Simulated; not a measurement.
Question: Free-standing sheets of Bi2VSe4, MnBi2Te4-type layer and FGe, capped honeycomb (chair)-type layer are relaxed with plane-wave PAW r²SCAN+D4. Aligned at the vacuum level, what band offsets and what type of junction result?

Answer: Bi2VSe4: VBM -4.80, CBM -4.22 eV; FGe: VBM -7.22, CBM -6.84 eV. Valence offset 2.42 eV (Bi2VSe4 higher), conduction offset 2.63 eV (FGe lower): type III (broken gap).

Mismatch of the primitive lattice constants: 4.040 against 4.169 Å, 3.1 %.

Natural alignment of Kohn–Sham levels: no interface dipole, strain or quasiparticle shift.

Spin orders computed, not proven ground states: Bi2VSe4, MnBi2Te4-type layer ferromagnetic. All cells were relaxed under the symmetry of their starts (and spin orders); stability against distortions was not tested throughout. Spin–orbit coupling is left out wherever it is not named. Constructed layers (a layer type filled with these elements): Bi2VSe4, MnBi2Te4-type layer; FGe, capped honeycomb (chair)-type layer.

Potentials: the later of the program's two PAW sets.
